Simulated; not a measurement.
Input file for the program:

Input:
```yaml
crystal:
  lattice:
    - [3.6643286687, 0.0, 0.0]
    - [-1.8321643343, 3.1734017149, 0.0]
    - [0.0, 0.0, 7.4189558344]
  atoms:
    - { symbol: Ca, position: [0.3333333333, 0.6666666667, 0.25] }
    - { symbol: Ca, position: [0.6666666667, 0.3333333333, 0.75] }
    - { symbol: F, position: [0.3333333333, 0.6666666667, 0.5945608212] }
    - { symbol: F, position: [0.6666666667, 0.3333333333, 0.0945608212] }
    - { symbol: F, position: [0.6666666667, 0.3333333333, 0.4054391788] }
    - { symbol: F, position: [0.3333333333, 0.6666666667, 0.9054391788] }
kpoints:
  mp_grid: { grid: [9, 9, 4] }
  band_path:
    path:
      - [[0.0, 0.0, 0.0], [0.5, 0.0, 0.0], [0.3333333333, 0.3333333333, 0.0], [0.0, 0.0, 0.0], [0.0, 0.0, 0.5], [0.5, 0.0, 0.5], [0.3333333333, 0.3333333333, 0.5], [0.0, 0.0, 0.5]]  # Γ-M-K-Γ-A-L-H-A
      - [[0.5, 0.0, 0.5], [0.5, 0.0, 0.0]]  # L-M
      - [[0.3333333333, 0.3333333333, 0.5], [0.3333333333, 0.3333333333, 0.0]]  # H-K
      - [VBM, CBM]
    npoints: 12
basis: { xc_grid: 2 }
hamiltonian:
  xc: pbe
  pseudopotentials: { paw: { folder: ./paw }, kind: paw }
scf:
  n_extra_bands: 12
  convergence: { dr2_threshold: 0.0000000001 }
  occupations: { method: fixed }
checkpoint: { write: static.run }
output:
  forces: true
  stress: true
  eigenvalues: true
  cutoff_correction: 700 eV
  dos:
    e_range: [-15.0, 12.0]
    de: 0.05
    nscf_kmesh: { grid: [13, 13, 6] }
    projected: { site_lists: { cell: [Ca, F] } }
```

Output (shortened):

```
Pseudopotential: Ca, paw, valence charge 10
Pseudopotential: F, paw, valence charge 7
Functional definition: PBE
Crystal: 6 atoms, lattice volume = 86.270 Å³
Basis set: ecut = 420 eV, 1705 PW (Γ), exchange–correlation on 50×50×100 points (8 copies of the dense FFT grid, shifted against one another)
Bands: 36, of which v1, the nominal top of the filled ones, is band 24 counted from 1 (23 counted from 0)
Symmetry: 24 space group operations
Space group: P63/mmc (ITA 194), of the structure as read, at distance tolerance 4.4e-5 Å
k-points: 36 of 324
SCF iter   1: F=—  HF=-6884.273450 eV  |F-HF|=—  |Δ(HF+E_count)|=         —  Δρ=1.81e-1  dr2=2.95e1  ethr=3.10e-3  ⟨swp⟩=5.7  Hψ=5488  notcnv=0  defer=296
preconditioner: auto → Resta (q_TF=auto, 2.474 Å⁻¹)
SCF iter   2: F=—  HF=-6878.481655 eV  |F-HF|=—  |Δ(HF+E_count)|=    5.79e0  Δρ=8.82e-2  dr2=4.23e0  ethr=3.10e-3  ⟨swp⟩=4.2  Hψ=3164  notcnv=0  defer=341
SCF iter   3: F=—  HF=-6877.500663 eV  |F-HF|=—  |Δ(HF+E_count)|=   9.81e-1  Δρ=2.38e-2  dr2=6.68e-1  ethr=3.10e-3  ⟨swp⟩=2.0  Hψ=2150  notcnv=0  defer=322
SCF iter   4: F=—  HF=-6877.392415 eV  |F-HF|=—  |Δ(HF+E_count)|=   1.08e-1  Δρ=9.33e-3  dr2=9.38e-2  ethr=1.39e-3  ⟨swp⟩=2.9  Hψ=2233  notcnv=0  defer=360
SCF iter   5: F=—  HF=-6877.402295 eV  |F-HF|=—  |Δ(HF+E_count)|=   9.88e-3  Δρ=1.60e-3  dr2=2.61e-3  ethr=1.95e-4  ⟨swp⟩=2.9  Hψ=2198  notcnv=0  defer=360
SCF iter   6: F=—  HF=-6877.406689 eV  |F-HF|=—  |Δ(HF+E_count)|=   4.39e-3  Δρ=4.71e-4  dr2=2.51e-4  ethr=5.43e-6  ⟨swp⟩=3.6  Hψ=2252  notcnv=0  defer=360
SCF iter   7: F=—  HF=-6877.406978 eV  |F-HF|=—  |Δ(HF+E_count)|=   2.89e-4  Δρ=7.30e-5  dr2=7.44e-6  ethr=5.24e-7  ⟨swp⟩=3.0  Hψ=1702  notcnv=0  defer=360
SCF iter   8: F=—  HF=-6877.406636 eV  |F-HF|=—  |Δ(HF+E_count)|=   3.42e-4  Δρ=3.30e-5  dr2=9.80e-7  ethr=1.55e-8  ⟨swp⟩=2.0  Hψ=2030  notcnv=0  defer=337
SCF iter  11: F=-6877.406636 eV  HF=-6877.406636 eV  |F-HF|=8.82e-11  |Δ(HF+E_count)|=   1.61e-9  Δρ=1.57e-7  dr2=2.38e-11  ethr=1.00e-12  ⟨swp⟩=12.7  Hψ=8122  notcnv=0
SCF 1 converged in 11 iterations: F = -6877.406636 eV  dr2 = 2.38e-11
NSCF: frozen V_eff on 28 k-points
NSCF: frozen V_eff on 28 k-points
NSCF: frozen V_eff on 28 k-points
NSCF: frozen V_eff on 8 k-points
NSCF: frozen V_eff on 5 k-points
NSCF: frozen V_eff on 3 k-points
NSCF: frozen V_eff on 3 k-points
NSCF: frozen V_eff on 3 k-points
NSCF: frozen V_eff on 124 k-points
NSCF: frozen V_eff on 84 k-points
SCF converged after 11 iterations
Free energy (F): -6877.406636 eV
Harris-Foulkes:  -6877.406636 eV  (|F-HF|=8.82e-11)
Internal energy: -6877.406636 eV  (E = F + TS)
E sigma→0 (E₀):  -6877.406636 eV
Estimated correction to a cutoff of 700 eV: -0.013664 eV
Fermi energy:    3.842051 eV
--- Per-component energies (eV) ---
  E_band       = -387.715493
  E_kinetic    = 1301.307277
  E_local      = -3739.923373  (includes V_loc(G=0)·N_el)
  E_nonlocal   = 528.073759
  E_hartree    = 1337.682411
  E_xc         = -567.403413
  E_vxc        = -717.191858  (∫ρ·V_xc dr)
  E_paw        = -2550.091190  (= ΣΔE_a)
  E_vpaw       = -435.349003  (= ΣTr[D̂ρ^β])
  E_aug_tail   = 0.002807  (compensation charges beyond the density's cutoff)
  E_ewald      = -3187.054914
  E_smearing   =  0.000000  (= −TS)
  E_closure    =  0.000000  (closes the sum)
  Σ components = -6877.406636   (vs F -6877.406636, Δ=0.00e0)
  [band-id]    e_kinetic+e_local+e_nonlocal+2·e_hartree+e_vxc+e_vpaw+e_augmentation_tail = -387.715571   (vs E_band -387.715493, Δ=-7.80e-5)
--- Forces (eV/Å), atoms counted from 1 ---
  atom   1  Ca     0.00000000     0.00000000     0.00000000
  atom   2  Ca     0.00000000     0.00000000     0.00000000
  atom   3  F      0.00000000     0.00000000     0.00068628
  atom   4  F      0.00000000     0.00000000     0.00068628
  atom   5  F      0.00000000     0.00000000    -0.00068628
  atom   6  F      0.00000000     0.00000000    -0.00068628
  max |Σ_I F_I| component: 4.39e-17 eV/Å
--- Stress (GPa, compression-positive) ---
       -0.005295       0.000000       0.000000
        0.000000      -0.005295       0.000000
        0.000000       0.000000      -0.007813
  P = ⅓ Tr σ = -0.0061 GPa (-0.061 kbar)
--- Band table (eV; the first three rows and the last of 36) ---
  k-point 0: bands = ["-33.7503", "-33.7409", "-16.8494", "-16.7508", "-16.1076", "-15.7478", "-14.7015", "-14.7015", "-14.6912", "-14.6912", "-14.4119", "-13.9511", "0.6280", "1.4892", "1.6566", "1.6566", "2.0294", "2.0294", "2.3380", "2.3380", "2.9520", …
  k-point 1: bands = ["-33.7489", "-33.7422", "-16.8429", "-16.7729", "-16.0511", "-15.7975", "-14.6999", "-14.6999", "-14.6927", "-14.6927", "-14.3415", "-14.0163", "0.7714", "1.4020", "1.6846", "1.6846", "1.9130", "1.9130", "2.4962", "2.4962", "2.9274", …
  k-point 2: bands = ["-33.7456", "-33.7456", "-16.8154", "-16.8154", "-15.9211", "-15.9211", "-14.6963", "-14.6963", "-14.6963", "-14.6963", "-14.1763", "-14.1763", "1.1091", "1.1091", "1.7709", "1.7709", "1.7709", "1.7709", "2.7391", "2.7391", "2.7391", …
  k-point 35: bands = ["-33.7122", "-33.7122", "-16.9469", "-16.9469", "-15.9304", "-15.9304", "-14.8570", "-14.8570", "-14.6485", "-14.6485", "-14.1570", "-14.1570", "1.1682", "1.1682", "1.1689", "1.1689", "1.5562", "1.5562", "2.8604", "2.8604", "2.8786", …
```

Cost: roughly 24 core-seconds on shared cores.

Space group P6_3/mmc. The start of the workflow was typed in or built on a structure type; neither database checked (COD, Materials Project) lists it. It is not the phase usual at ambient conditions (space group No. 225). The cell was relaxed with PBE under the symmetry of its start; its stability against distortions is not shown here.

Potentials: the earlier of the program's two PAW sets.

The program is a plane-wave DFT code.
